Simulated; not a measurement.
## Memo: Heat capacity per volume for small, fast devices

The energy that a pulse needs to warm a small volume, and the thermal time constant, scale with heat capacity per volume. The yardstick is AlN. A cube of 10 nm edge is warmed by 50 K from 300 K, with the heat capacity held at its 300 K value. All rows have a gap.

Where the numbers come from: C_V, highest phonon, zero-point energy, vibrational entropy: LDA, harmonic phonons over the whole zone; volume per atom: LDA, relaxed cell.

Runs started from generated or typed cells of the structure named: GaAs; cubic BN; AlN; GaN. Over 15 meV/atom above the lowest phase of their formula at hand: cubic BN (60 meV/atom, r²SCAN, against a layered phase and without a dispersion term, so this doesn't settle which phase is the stable one). Spin–orbit coupling is left out unless named.

Definitions used: share of the Dulong–Petit value = C_V/24.94; C per volume = C_V/(0.6022 V); energy = C per volume × edge³ × ΔT, with 1 nm³ = 10⁻²¹ cm³.

GaAs (zinc blende) has C_V 23.2 J/(K·mol of atoms), volume per atom 21.98 Å³/atom, highest phonon 286 cm⁻¹, zero-point energy 34 meV/atom, vibrational entropy 32.7 J/(K·mol of atoms). That gives share of 3R: 100 × 23.2/24.94 = 93 %; heat capacity per volume: 23.2/(0.6022 × 21.98) = 1.753 J/(K·cm³); energy: 1.753 × 10³ × 50 × 10⁻⁶ = 0.088 fJ.

AlN (wurtzite), the reference, has C_V 15.0 J/(K·mol of atoms), volume per atom 10.21 Å³/atom, highest phonon 916 cm⁻¹, zero-point energy 98 meV/atom, vibrational entropy 10.2 J/(K·mol of atoms). That gives share of 3R: 100 × 15.0/24.94 = 60 %; heat capacity per volume: 15.0/(0.6022 × 10.21) = 2.440 J/(K·cm³); energy: 2.440 × 10³ × 50 × 10⁻⁶ = 0.12 fJ.

Cubic BN has C_V 7.9 J/(K·mol of atoms), volume per atom 5.74 Å³/atom, highest phonon 1298 cm⁻¹, zero-point energy 161 meV/atom, vibrational entropy 3.3 J/(K·mol of atoms). By the same steps, share of 3R 32 %, heat capacity per volume 2.285 J/(K·cm³), energy 0.11 fJ.

GaN (zinc blende) has C_V 17.5 J/(K·mol of atoms), volume per atom 11.06 Å³/atom, highest phonon 731 cm⁻¹, zero-point energy 79 meV/atom, vibrational entropy 16.1 J/(K·mol of atoms). By the same steps, share of 3R 70 %, heat capacity per volume 2.627 J/(K·cm³), energy 0.13 fJ.

Ranking by heat capacity per volume, lowest first: GaAs (1.753 ± 0.094), cubic BN (2.285 ± 0.12) ≈ AlN (2.440 ± 0.13) ≈ GaN (2.627 ± 0.14). The ± follows from allowances picked for this note (C_V 2 %, volume per atom 4 %, 3 % for the model), carried to first order and added in quadrature; ≈ joins neighbours closer than their two ± added in quadrature. At the edge of that rule, so that a last digit could turn the call: AlN and GaN. 1 of the 3 others clearly beat the reference on this figure.

Decision: GaAs comes first by heat capacity per volume. This holds for the figure and assumptions above, and the caveats below decide whether it survives in a device.

Constant-volume harmonic values; C_P is higher, by little in stiff crystals and by several percent in soft ones. Where several phases of a formula are at hand, those over 0.1 eV/atom above the lowest were not drawn (by r²SCAN where it compared them, else by the largest value; a layered or molecular lowest phase counts only with a dispersion term); other phases could lie lower still. Rows were sampled with a lean to familiar crystals, related or not, whatever their agreement with measurement; tables with many equal figures were not kept. Limits of the draw: crystals with a gap; no unfamiliar magnets, and cubic perovskites only if shown or known to be stable. As a rule kept out of such tables: 4f compounds, open-shell compounds run without a Hubbard term, cells found unstable in the tests at hand, cells close to a higher symmetry, and runs set to a pressure or over 12 % in volume from the crystal's fullest run.
